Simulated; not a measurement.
An input:

Input:
```yaml
crystal:
  lattice:
    - [0.0, 3.084985, 3.084985]
    - [3.084985, 0.0, 3.084985]
    - [3.084985, 3.084985, 0.0]
  atoms:
    - { symbol: Se, position: [0.75, 0.75, 0.75] }
    - { symbol: Cd, position: [0.0, 0.0, 0.0] }
kpoints:
  mp_grid: { grid: [7, 7, 7] }
basis: { xc_grid: 2 }
hamiltonian:
  xc: pbesol
  pseudopotentials: { kind: paw }
scf:
  occupations: { method: gaussian, width: 0.05 }
relax:
  f_tol: 0.02
  max_steps: 150
  cell: {}
output: { eigenvalues: true }
```

**Question.** How many symmetry operations and irreducible k-points will the run report?

**Answer.** 24 operations, 20 of 343 k-points.

**Question.** With a cutoff of 420 eV, how many plane waves at Γ?

**Answer.** 1139.

It took very roughly 10 core-seconds on shared server cores.

Space group F-43m (zinc blende). Symmetry was held in the PBEsol relaxation.

Potentials: the later of the program's two PAW sets.

The program is a plane-wave DFT code.
